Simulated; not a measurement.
HfO2:
```yaml
crystal:
  lattice:
    - [5.48560, 0.00000, 0.00000]
    - [0.00000, 3.25586, 0.00000]
    - [0.00000, 0.00000, 6.39694]
  atoms:
    - { symbol: Hf, position: [0.75433, 0.25000, 0.11331] }
    - { symbol: Hf, position: [0.24567, 0.75000, 0.88669] }
    - { symbol: Hf, position: [0.74567, 0.75000, 0.61331] }
    - { symbol: Hf, position: [0.25433, 0.25000, 0.38669] }
    - { symbol: O, position: [0.97496, 0.75000, 0.33854] }
    - { symbol: O, position: [0.02504, 0.25000, 0.66146] }
    - { symbol: O, position: [0.52504, 0.25000, 0.83854] }
    - { symbol: O, position: [0.47496, 0.75000, 0.16146] }
    - { symbol: O, position: [0.85930, 0.75000, 0.92656] }
    - { symbol: O, position: [0.14070, 0.25000, 0.07344] }
    - { symbol: O, position: [0.64070, 0.25000, 0.42656] }
    - { symbol: O, position: [0.35930, 0.75000, 0.57344] }
```

Tensor components refer to the Cartesian frame of this cell.

Problem. Give the high-frequency dielectric tensor and the Born effective charge tensors of the independent atoms from DFPT, DFT-LDA with PAW potentials.

Solution. 
ε∞:
```
5.80  0.00  0.00
0.00  5.68  0.00
0.00  0.00  5.81
```
Z* of atom 1 (Hf), rows: field, columns: displacement, in e:
```
 4.95   0.00  -0.07
 0.00   4.91   0.00
-0.19   0.00   5.06
```
Z* of atom 5 (O), rows: field, columns: displacement, in e:
```
-2.59   0.00   0.03
 0.00  -2.62   0.00
-0.10   0.00  -2.32
```
Z* of atom 9 (O), rows: field, columns: displacement, in e:
```
-2.36   0.00   0.20
 0.00  -2.29   0.00
 0.24   0.00  -2.74
```

Space group Pnma. The first step of the workflow began from a Materials Project structure, measured or hypothetical; the Crystallography Open Database copy checked does not list it. It is not the phase usual at ambient conditions (monoclinic, space group No. 14). Symmetry was held in the LDA relaxation; of distortions, only those at the zone centre were tested. The run is not spin-polarised. Spin–orbit coupling is left out wherever it is not named.

Potentials: the later of the program's two PAW sets.
